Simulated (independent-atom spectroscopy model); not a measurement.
Calculated thin-foil intensities (RBEB ionisation, xraylib yields and rates) for an ideal detector. Only a fixed set of main lines is modelled (Kα, Kβ; from Sc Lℓ, Lη, Lα, Lβ1-4,6,15, Lγ1-3; from Gd Mα and Mβ, which are rough), and Siegbahn partners within 80 eV are merged at their weighted mean. Lines under 0.5 % are left out. Conditions: 60 keV beam, spectrum up to 40 keV.

Question: Every element of the compound shows at least one peak. Which elements are present, and in what ratio?

```
energy (keV)  relative intensity
       0.446                 1.7
       0.454                0.55
       0.511                 6.6
       0.518                 2.3
       0.590                0.58
       1.487                13.0
       2.307               100.0
       2.464                 6.2
       4.289                 1.5
       4.838                37.9
       4.950                14.2
       5.263                16.5
       5.276                 2.5
       5.363                 3.8
       5.427                 1.9
       5.613                 6.1
       6.054                 2.7
       6.335                 1.5
      34.279                0.62
      34.720                 1.1
```

In this model the signal per atom, relative to the largest, is 0.993 for the peak at 4.950, 0.913 for the peak at 1.487, 1.00 for the peak at 2.307, 0.884 for the peak at 4.838.

Answer: Ce₃AlVS₇. Assignments: 0.446 V Lℓ, 0.454 V Lη, 0.511 V Lα1,2, 0.518 V Lβ1, 0.590 V Lβ3,4, 1.487 Al Kα1,2, 2.307 S Kα1,2, 2.464 S Kβ1,3, 4.289 Ce Lℓ, 4.838 Ce Lα1,2, 4.950 V Kα1,2, 5.263 Ce Lβ1, 5.276 Ce Lβ4, 5.363 Ce Lβ3, 5.427 V Kβ1,3, 5.613 Ce Lβ2,15, 6.054 Ce Lγ1, 6.335 Ce Lγ2,3, 34.279 Ce Kα2, 34.720 Ce Kα1. Intensity over signal per atom gives V 14.2/0.993 ≈ 14, Al 13.0/0.913 ≈ 14, S 100.0/1.00 ≈ 100, Ce 37.9/0.884 ≈ 43, in the ratio 1 : 1 : 7 : 3.
